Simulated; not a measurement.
Input:

Input:
```yaml
crystal:
  lattice:
    - [4.2286033443, 1.5741281401, 0.0]
    - [-4.2286033443, 1.5741281401, 0.0]
    - [-3.6333566589, 0.0, 6.4996218737]
  atoms:
    - { symbol: P, position: [0.1386248461, 0.8613751539, 0.0247524981] }
    - { symbol: P, position: [0.8613751539, 0.1386248461, 0.9752475019] }
    - { symbol: P, position: [0.3986905737, 0.6013094263, 0.6004598024] }
    - { symbol: P, position: [0.6013094263, 0.3986905737, 0.3995401976] }
    - { symbol: W, position: [0.8424271734, 0.1575728266, 0.2939064964] }
    - { symbol: W, position: [0.1575728266, 0.8424271734, 0.7060935036] }
kpoints:
  mp_grid: { grid: [14, 14, 7] }
basis: { xc_grid: 2 }
hamiltonian:
  xc: pbesol
  pseudopotentials: { kind: paw }
scf:
  occupations: { method: gaussian, width: 0.05 }
relax:
  f_tol: 0.002
  max_steps: 60
  cell: { stress_tol: 0.015 }
output: { eigenvalues: true }
```

Output (shortened):

```
Pseudopotential: P, paw, valence charge 5
Pseudopotential: W, paw, valence charge 14
Functional definition: PBEsol
Crystal: 6 atoms, lattice volume = 86.528 Å³
Basis set: ecut = 420 eV, 1715 PW (Γ), exchange–correlation on 64×64×100 points (8 copies of the dense FFT grid, shifted against one another)
Bands: 30, of which v1, the nominal top of the filled ones, is band 24 counted from 1 (23 counted from 0)
Symmetry: 4 space group operations
Space group: C2/m (ITA 12), of the structure as read, at distance tolerance 4.4e-5 Å
k-points: 372 of 1372
SCF iter   1: F=—  HF=-23476.203696 eV  |F-HF|=—  |Δ(HF+E_count)|=         —  Δρ=1.02e-2  dr2=1.20e-1  ethr=1.77e-3  ⟨swp⟩=6.4  Hψ=55365  notcnv=0  defer=10
preconditioner: auto → Kerker (q_TF=auto, 2.473 Å⁻¹)
SCF iter   2: F=—  HF=-23476.182326 eV  |F-HF|=—  |Δ(HF+E_count)|=   2.14e-2  Δρ=4.12e-3  dr2=9.82e-3  ethr=2.51e-4  ⟨swp⟩=2.2  Hψ=16575  notcnv=0  defer=546
SCF iter   3: F=—  HF=-23476.181319 eV  |F-HF|=—  |Δ(HF+E_count)|=   1.01e-3  Δρ=1.61e-3  dr2=1.47e-3  ethr=2.04e-5  ⟨swp⟩=2.7  Hψ=16017  notcnv=0  defer=546
SCF iter   4: F=—  HF=-23476.181168 eV  |F-HF|=—  |Δ(HF+E_count)|=   1.51e-4  Δρ=1.80e-4  dr2=3.91e-5  ethr=3.07e-6  ⟨swp⟩=2.6  Hψ=17974  notcnv=0  defer=546
SCF iter   5: F=—  HF=-23476.181162 eV  |F-HF|=—  |Δ(HF+E_count)|=   6.34e-6  Δρ=4.70e-5  dr2=3.60e-6  ethr=8.15e-8  ⟨swp⟩=2.7  Hψ=17454  notcnv=0  defer=546
SCF iter   6: F=—  HF=-23476.181161 eV  |F-HF|=—  |Δ(HF+E_count)|=   3.78e-7  Δρ=8.29e-6  dr2=1.22e-7  ethr=7.50e-9  ⟨swp⟩=2.1  Hψ=14420  notcnv=0  defer=546
SCF iter   7: F=-23476.181161 eV  HF=-23476.181161 eV  |F-HF|=2.02e-9  |Δ(HF+E_count)|=   1.17e-8  Δρ=2.13e-6  dr2=5.10e-9  ethr=2.08e-10  ⟨swp⟩=9.3  Hψ=47159  notcnv=0
SCF 1 converged in 7 iterations: F = -23476.181161 eV  dr2 = 5.10e-9
relax step   1: F+E_penalty+E_count = -23476.18116116 eV  Δ(F+E_penalty+E_count) = +0.000e0 eV  max|allowed force component| = 1.049e-2 eV/Å  Δτ_max = 0.0000 Å  P = -0.007 GPa  Ω = 86.528 Å³  (7 SCF iters, dr2 threshold 1.00e-7 eV, accepted)
Crystal: 6 atoms, lattice volume = 86.521 Å³
iter 1 solved again at ethr=4.66e-8 eV; its pass at ethr=3.10e-3 eV (dr2=2.24e-5 eV) is discarded
SCF iter   1: F=—  HF=-23476.181191 eV  |F-HF|=—  |Δ(HF+E_count)|=         —  Δρ=1.42e-4  dr2=2.36e-5  ethr=4.66e-8  ⟨swp⟩=2.5  Hψ=56138  notcnv=0
preconditioner: auto → Kerker (q_TF=auto, 2.473 Å⁻¹)
SCF iter   2: F=—  HF=-23476.181195 eV  |F-HF|=—  |Δ(HF+E_count)|=   3.82e-6  Δρ=7.95e-5  dr2=7.04e-6  ethr=4.66e-8  ⟨swp⟩=1.0  Hψ=11161  notcnv=0
SCF iter   3: F=—  HF=-23476.181185 eV  |F-HF|=—  |Δ(HF+E_count)|=   9.56e-6  Δρ=9.79e-6  dr2=1.57e-7  ethr=1.47e-8  ⟨swp⟩=2.4  Hψ=15552  notcnv=0
SCF iter   4: F=-23476.181185 eV  HF=-23476.181185 eV  |F-HF|=1.89e-9  |Δ(HF+E_count)|=   3.72e-8  Δρ=2.71e-6  dr2=5.37e-9  ethr=3.12e-11  ⟨swp⟩=5.9  Hψ=47230  notcnv=0
SCF 2 converged in 4 iterations: F = -23476.181185 eV  dr2 = 5.37e-9
relax step   2: F+E_penalty+E_count = -23476.18118541 eV  Δ(F+E_penalty+E_count) = -2.425e-5 eV  max|allowed force component| = 6.376e-3 eV/Å  Δτ_max = 0.0011 Å  P = -0.021 GPa  Ω = 86.521 Å³  energy of the carried Pulay correction = +1.971e-6 eV  (4 SCF …
Crystal: 6 atoms, lattice volume = 86.519 Å³
iter 1 solved again at ethr=3.50e-9 eV; its pass at ethr=3.10e-3 eV (dr2=1.68e-6 eV) is discarded
SCF iter   1: F=—  HF=-23476.181197 eV  |F-HF|=—  |Δ(HF+E_count)|=         —  Δρ=4.87e-5  dr2=2.11e-6  ethr=3.50e-9  ⟨swp⟩=3.0  Hψ=59049  notcnv=0
preconditioner: auto → Kerker (q_TF=auto, 2.473 Å⁻¹)
SCF iter   2: F=—  HF=-23476.181196 eV  |F-HF|=—  |Δ(HF+E_count)|=   1.06e-6  Δρ=2.69e-5  dr2=6.79e-7  ethr=3.50e-9  ⟨swp⟩=1.1  Hψ=11283  notcnv=0
SCF iter   3: F=-23476.181196 eV  HF=-23476.181196 eV  |F-HF|=1.08e-8  |Δ(HF+E_count)|=   2.23e-7  Δρ=3.70e-6  dr2=1.62e-8  ethr=3.77e-11  ⟨swp⟩=3.9  Hψ=48912  notcnv=0
SCF 3 converged in 3 iterations: F = -23476.181196 eV  dr2 = 1.62e-8
relax step   3: F+E_penalty+E_count = -23476.18119583 eV  Δ(F+E_penalty+E_count) = -1.042e-5 eV  max|allowed force component| = 1.982e-3 eV/Å  Δτ_max = 0.0003 Å  P = -0.003 GPa  Ω = 86.519 Å³  energy of the carried Pulay correction = +2.786e-6 eV  (3 SCF …
Crystal: 6 atoms, lattice volume = 86.516 Å³
iter 1 solved again at ethr=3.06e-10 eV; its pass at ethr=3.10e-3 eV (dr2=1.47e-7 eV) is discarded
SCF iter   1: F=—  HF=-23476.181198 eV  |F-HF|=—  |Δ(HF+E_count)|=         —  Δρ=1.34e-5  dr2=1.59e-7  ethr=3.06e-10  ⟨swp⟩=3.0  Hψ=57277  notcnv=0
preconditioner: auto → Kerker (q_TF=auto, 2.473 Å⁻¹)
SCF iter   2: F=—  HF=-23476.181197 eV  |F-HF|=—  |Δ(HF+E_count)|=   6.38e-7  Δρ=7.64e-6  dr2=5.23e-8  ethr=3.06e-10  ⟨swp⟩=1.0  Hψ=11160  notcnv=0
SCF iter   3: F=—  HF=-23476.181197 eV  |F-HF|=—  |Δ(HF+E_count)|=   1.42e-8  Δρ=1.20e-6  dr2=1.99e-9  ethr=1.09e-10  ⟨swp⟩=2.5  Hψ=16197  notcnv=0
SCF iter   4: F=-23476.181197 eV  HF=-23476.181197 eV  |F-HF|=1.42e-10  |Δ(HF+E_count)|=  4.11e-10  Δρ=4.39e-7  dr2=2.77e-10  ethr=1.30e-12  ⟨swp⟩=4.9  Hψ=37993  notcnv=0
SCF 4 converged in 4 iterations: F = -23476.181197 eV  dr2 = 2.77e-10
relax step   4: F+E_penalty+E_count = -23476.18119736 eV  Δ(F+E_penalty+E_count) = -1.529e-6 eV  max|allowed force component| = 7.425e-4 eV/Å  Δτ_max = 0.0001 Å  P = +0.001 GPa  Ω = 86.516 Å³  energy of the carried Pulay correction = +3.452e-6 eV  (4 SCF …
Crystal: 6 atoms, lattice volume = 86.516 Å³
iter 1 solved again at ethr=6.30e-8 eV; its pass at ethr=3.10e-3 eV (dr2=3.02e-5 eV) is discarded
SCF iter   1: F=—  HF=-23476.181193 eV  |F-HF|=—  |Δ(HF+E_count)|=         —  Δρ=1.22e-6  dr2=5.05e-10  ethr=6.30e-8  ⟨swp⟩=3.4  Hψ=85689  notcnv=0
preconditioner: auto → Kerker (q_TF=auto, 2.473 Å⁻¹)
SCF iter   2: F=—  HF=-23476.181192 eV  |F-HF|=—  |Δ(HF+E_count)|=   6.40e-7  Δρ=5.98e-7  dr2=1.96e-10  ethr=1.05e-12  ⟨swp⟩=4.0  Hψ=33135  notcnv=0
SCF iter   3: F=—  HF=-23476.181192 eV  |F-HF|=—  |Δ(HF+E_count)|=  1.09e-11  Δρ=3.31e-7  dr2=8.43e-11  ethr=1.00e-12  ⟨swp⟩=1.0  Hψ=11160  notcnv=0
SCF iter   4: F=-23476.181192 eV  HF=-23476.181192 eV  |F-HF|=1.82e-11  |Δ(HF+E_count)|=  3.64e-12  Δρ=6.74e-8  dr2=4.78e-12  ethr=1.00e-12  ⟨swp⟩=5.7  Hψ=56361  notcnv=0
SCF 5 converged in 4 iterations: F = -23476.181192 eV  dr2 = 4.78e-12
relax step   5: F+E_penalty+E_count = -23476.18119219 eV  Δ(F+E_penalty+E_count) = +5.173e-6 eV  max|allowed force component| = 7.406e-4 eV/Å  Δτ_max = 0.0000 Å  P = +0.001 GPa  Ω = 86.516 Å³  stress off target by 4.93e-3 GPa  SCF on the basis re-selected at …
basis re-selected at this cell: Δ(F+E_penalty+E_count) = +5.173e-6 eV, ΔP =  0.000 GPa vs the last step
the relaxation is at rest under the 4 symmetry operations that the run kept from its start: a minimum is not shown …
SCF converged after 4 iterations
Stability not checked: this state was not tested for a lower state beside it, because too few of the mixer's solves of this state at the end of the SCF gave a …
Free energy (F): -23476.181192 eV
Harris-Foulkes:  -23476.181192 eV  (|F-HF|=1.82e-11)
Internal energy: -23476.179051 eV  (E = F + TS)
E sigma→0 (E₀):  -23476.180122 eV
Entropy (-TS):   -0.002141 eV (-0.357 meV/atom)
Fermi energy:    15.865150 eV
--- Per-component energies (eV) ---
  E_band       = -186.612010
  E_kinetic    = 1199.547557
  E_local      = -2130.249630  (includes V_loc(G=0)·N_el)
  E_nonlocal   = 140.341219
  E_hartree    = 810.272268
  E_xc         = -782.447603
  E_vxc        = -730.617929  (∫ρ·V_xc dr)
  E_paw        = -19089.341299  (= ΣΔE_a)
  E_vpaw       = -286.177617  (= ΣTr[D̂ρ^β])
  E_aug_tail   = -0.000109  (compensation charges beyond the density's cutoff)
  E_ewald      = -3624.929422
  E_core_change = 0.627969  (= ΣΔE_core)
  E_smearing   = -0.002141  (= −TS)
  E_closure    =  0.000000  (closes the sum)
  Σ components = -23476.181192   (vs F -23476.181192, Δ=0.00e0)
  [band-id]    e_kinetic+e_local+e_nonlocal+2·e_hartree+e_vxc+e_vpaw+e_augmentation_tail = -186.611974   (vs E_band -186.612010, Δ=3.66e-5)
--- Forces (eV/Å), atoms counted from 1 ---
  atom   1  P     -0.00065750     0.00000000    -0.00011428
  atom   2  P      0.00065750     0.00000000     0.00011428
  atom   3  P      0.00060579     0.00000000     0.00074057
  atom   4  P     -0.00060579     0.00000000    -0.00074057
  atom   5  W      0.00056295     0.00000000     0.00024207
  atom   6  W     -0.00056295     0.00000000    -0.00024207
  max |Σ_I F_I| component: 0.00e0 eV/Å
--- Stress (GPa, compression-positive) ---
        0.001015       0.000000      -0.001038
        0.000000      -0.001323       0.000000
       -0.001038       0.000000       0.004658
  P = ⅓ Tr σ = 0.0015 GPa (0.015 kbar)
--- Band table (eV; the first three rows and the last of 372) ---
  k-point 0: bands = ["-58.2207", "-58.2069", "-22.7484", "-22.5097", "-22.4941", "-22.4782", "-22.4676", "-22.4588", "0.3066", "2.6384", "4.9462", "7.3275", "8.0024", "9.1280", "9.3129", "12.0646", "12.2461", "12.2716", "12.5974", "12.8452", "13.5570", …
  k-point 1: bands = ["-58.2207", "-58.2069", "-22.7461", "-22.5116", "-22.4944", "-22.4779", "-22.4674", "-22.4595", "0.3788", "2.4300", "5.1031", "7.3103", "8.0504", "9.1918", "9.4128", "11.7232", "12.0867", "12.4047", "12.4792", "12.9728", "13.5581", …
  k-point 2: bands = ["-58.2207", "-58.2069", "-22.7409", "-22.5161", "-22.4949", "-22.4772", "-22.4668", "-22.4613", "0.5880", "1.9746", "5.3807", "7.2724", "8.2518", "9.2993", "9.6510", "11.0911", "11.9539", "12.3646", "12.4199", "12.9641", "13.3595", …
  k-point 371: bands = ["-58.2207", "-58.2069", "-22.7471", "-22.5238", "-22.4953", "-22.4798", "-22.4676", "-22.4623", "2.2479", "2.5627", "3.6287", "4.4422", "8.1294", "8.6897", "12.1026", "12.3078", "12.4472", "12.4521", "12.8350", "13.3912", "13.8237", …
--- Relaxed structure (4 steps of the walk, 4 accepted, 1 SCFs on fresh bases) ---
  F+E_penalty+E_count = -23476.18119219 eV   max|allowed force component| = 7.406e-4 eV/Å   (the final SCF, on the basis selected at the relaxed cell)
  cell:  # Å, volume = 86.5165 Å³
    - [4.228111729108159, 1.5737168108855406, -0.0014470045841136286]
    - [-4.228111729108159, 1.5737168108855406, 0.0014470045841136286]
    - [-3.635158381287991, 6.345526084644825e-19, 6.502479644591027]
  atoms:
    - { symbol: P, position: [0.1385645538118836, 0.8614354461881163, 0.024608030853286403] }
    - { symbol: P, position: [0.8614354461881166, 0.13856455381188348, 0.9753919691467138] }
    - { symbol: P, position: [0.3987206945439086, 0.6012793054560914, 0.600531778292982] }
    - { symbol: P, position: [0.6012793054560914, 0.39872069454390857, 0.399468221707018] }
    - { symbol: W, position: [0.8423658560917285, 0.15763414390827146, 0.29381255595002914] }
    - { symbol: W, position: [0.15763414390827146, 0.8423658560917285, 0.7061874440499708] }
```

Cost: roughly 5 core-minutes on shared cores.

The workflow started from a Materials Project entry (that database holds measured and hypothetical structures alike); the Crystallography Open Database files this formula in space group No. 12, but the cells were not matched. Whether it is the stable phase at ambient conditions was not checked. Symmetry was held in the PBEsol relaxation; its stability against distortions is not shown here. The run is not spin-polarised. Spin–orbit coupling is left out wherever it is not named.

Potentials: the later of the program's two PAW sets.

The program is a plane-wave DFT code.
